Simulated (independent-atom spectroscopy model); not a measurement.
Simulated: refractive index n = 1 − δ + i β from Henke atomic scattering factors, independent atoms; the tables cover 30 eV to 30 keV.

The intended calculation: Ac₂S₃, density 6.535 g/cm³, photon energy 4510.8 eV.

Q: The run returned δ = 4.918e-02 and β = 1.405e-02. What was wrong with the input?

A: The density was typed in kg/m³, 1000 times too large, and δ and β scale with it. The sound input gives δ = 4.918e-05 and β = 1.405e-05. The typed input was:

```yaml
formula: Ac2S3
density: 6535   # g/cm3
photon_energy: 4510.8   # eV
```
